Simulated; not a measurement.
ZnCdS$_{2}$:
```xyz
4
Lattice="3.8857 0.0000 0.0000 -1.9428 3.3651 0.0000 0.0000 0.0000 6.4569" Properties=species:S:1:pos:R:3 pbc="T T T"
Zn     0.0000     0.0000     6.4512
Cd     0.0000     2.2434     3.2780
S      0.0000     2.2434     5.7578
S      0.0000     0.0000     2.2823
```

Cartesian axes are those of the cell as given.

**Question.** Give the high-frequency dielectric tensor and the Born effective charge tensors of the independent atoms from DFPT, the unnamed program at the LDA level (PAW).

**Answer.** 
ε∞:
```
6.22  0.00  0.00
0.00  6.22  0.00
0.00  0.00  6.57
```
Z* of atom 1 (Zn), rows: field, columns: displacement, in e:
```
1.97  0.00  0.00
0.00  1.97  0.00
0.00  0.00  2.02
```
Z* of atom 2 (Cd), rows: field, columns: displacement, in e:
```
1.93  0.00  0.00
0.00  1.93  0.00
0.00  0.00  2.15
```
Z* of atom 3 (S), rows: field, columns: displacement, in e:
```
-2.02   0.00   0.00
 0.00  -2.02   0.00
 0.00   0.00  -1.94
```
Z* of atom 4 (S), rows: field, columns: displacement, in e:
```
-1.88   0.00   0.00
 0.00  -1.88   0.00
 0.00   0.00  -2.23
```

Space group P3m1. The workflow started from a Materials Project entry (that database holds measured and hypothetical structures alike); the Crystallography Open Database copy checked does not list it. Its standing as an ambient phase is unchecked. The cell was relaxed with LDA under the symmetry of its start; phonons on a q-mesh show no instability. Scalar-relativistic: spin–orbit coupling is off unless named, which matters more the heavier the elements.

Potentials: the later of the program's two PAW sets.
